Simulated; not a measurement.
# From the elastic tensor of TaRu to moduli and sound speeds

Theory: DFT PBE, scalar-relativistic, plane waves, PAW. Cutoff 420 eV, 18×18×16 k-points (Γ-centred), Fermi-Dirac smearing of 0.15 eV. No spin polarisation.

Space group P4/mmm (No. 123), tetragonal, a = 3.061 Å, c = 3.417 Å. Ta is surrounded by 8 Ru at 2.76 Å, 4 Ta at 3.06 Å and 2 Ta at 3.42 Å; Ru has 8 Ta at 2.76 Å, 4 Ru at 3.06 Å and 2 Ru at 3.42 Å.

In a metal, frequencies and elastic constants depend on the k mesh and the smearing, soft modes and shear constants most. Spin–orbit coupling is left out, which matters for heavy elements.

Relaxed-ion constants (GPa, on the Cartesian axes of the calculation):
C11 = 368.3, C12 = 181.7, C13 = 206.6, C22 = 368.3, C23 = 206.6, C33 = 333.9, C44 = 70.4, C55 = 70.4, C66 = 67.3 GPa; the others vanish.

Density 14.626 g/cm³; 2 atoms in 32.02 Å³.

```
Bulk modulus, Voigt / Reuss / Hill          : 251.1 / 251.1 / 251.1 GPa
Shear modulus, Voigt / Reuss / Hill         : 73.3 / 72.1 / 72.7 GPa
Young's modulus                             : 199 GPa
Poisson ratio                               : 0.368
Pugh ratio B/G                              : 3.45 (over 1.75, the rule of thumb for ductile)
Universal anisotropy index                  : 0.08
Longitudinal and transverse sound speeds    : 4879 and 2230 m/s
Debye temperature from the mean sound speed : 297 K
```

Timing: the PBE elastic-constant run behind this (2 atoms in its input) took 6.2 min of wall time on one thread of Intel Xeon at 2.7 GHz, with a peak memory of 1.1 GiB. Launch command: `dft run input.yaml --threads 1 --pin off --max-ram 2560MiB --backend cpu --events-out ev --progress --plain --runs-dir out`. The host was shared, and the program was a development build.
